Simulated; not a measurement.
NbInO₄ in space group P2/c (No. 13; Nb on 2e, In on 2f, O on 4g, O on 4g) under volume change, r²SCAN in a plane-wave PAW code, shape and atoms relaxed at each volume.

```json
[
 {"V (Å³/atom)": "11.006", "E − E(relaxed) (meV/atom)": "61.5", "P (GPa)": "18.52", "gap on the k-mesh (eV)": "3.95"},
 {"V (Å³/atom)": "11.369", "E − E(relaxed) (meV/atom)": "26.7", "P (GPa)": "12.16", "gap on the k-mesh (eV)": "3.99"},
 {"V (Å³/atom)": "11.732", "E − E(relaxed) (meV/atom)": "6.4", "P (GPa)": "5.79", "gap on the k-mesh (eV)": "3.92"},
 {"V (Å³/atom)": "12.095", "E − E(relaxed) (meV/atom)": "0.0", "P (GPa)": "0.00", "gap on the k-mesh (eV)": "3.79"},
 {"V (Å³/atom)": "12.457", "E − E(relaxed) (meV/atom)": "5.9", "P (GPa)": "-5.07", "gap on the k-mesh (eV)": "3.64"},
 {"V (Å³/atom)": "12.820", "E − E(relaxed) (meV/atom)": "22.4", "P (GPa)": "-9.42", "gap on the k-mesh (eV)": "3.49"},
 {"V (Å³/atom)": "13.183", "E − E(relaxed) (meV/atom)": "48.0", "P (GPa)": "-13.05", "gap on the k-mesh (eV)": "3.35"}
]
```

### Question
What does a third-order Birch–Murnaghan fit to the pressures (not the energies) give for V₀, B₀ and B′?

### Answer
V₀ = 12.10 Å³/atom, B₀ = 174 GPa, B′ = 2.7.

The first step of the workflow began from a Materials Project structure, measured or hypothetical; the Crystallography Open Database files this formula in space group No. 13, but the cells were not matched. Its standing as an ambient phase is unchecked. The cell was relaxed with r²SCAN under the symmetry of its start; its stability against distortions is not shown here. The run is not spin-polarised. Scalar-relativistic: spin–orbit coupling is off unless named, which matters more the heavier the elements.

Potentials: the later of the program's two PAW sets.
